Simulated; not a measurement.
Input:

Mo₂N:
```xyz
6
Lattice="-2.0955 2.0955 3.9536 2.0955 -2.0955 3.9536 2.0955 2.0955 -3.9536" Properties=species:S:1:pos:R:3 pbc="T T T"
Mo     0.0000     2.0955     3.8683
Mo     0.0000     0.0000     1.8915
Mo     0.0000     0.0000     6.0157
Mo     0.0000     2.0955     0.0853
N      2.0955     0.0000     1.9768
N      0.0000     0.0000     3.9536
```

This is the LDA-relaxed structure.

### Question
All from the unnamed program at the LDA level (PAW), unless another level is named. Predict the electronic character.

### Answer
metallic (no gap).

### Question
And the formation energy from the elements (no fitted shifts)?

### Answer
-0.53 eV/atom.

### Question
Give the density of states at the Fermi level.

### Answer
0.77 states/eV per atom (mean over ±0.08 eV).

Space group I4_1/amd (anti-anatase). The first step of the workflow began from a Materials Project structure, measured or hypothetical; the Crystallography Open Database files this formula in space group No. 141, but the cells were not matched. Whether it is the stable phase at ambient conditions was not checked. The LDA relaxation kept the symmetry of its start; phonons show weakly imaginary modes. The run is not spin-polarised. The references are the lowest solids computed at this level, not always the standard phases (solids in place of the gases). Spin–orbit coupling is left out wherever it is not named.

Potentials: the earlier of the program's two PAW sets. The files were generated under PBE; for other functionals the program regenerates the frozen cores, and for LDA and PBEsol the local potential too.
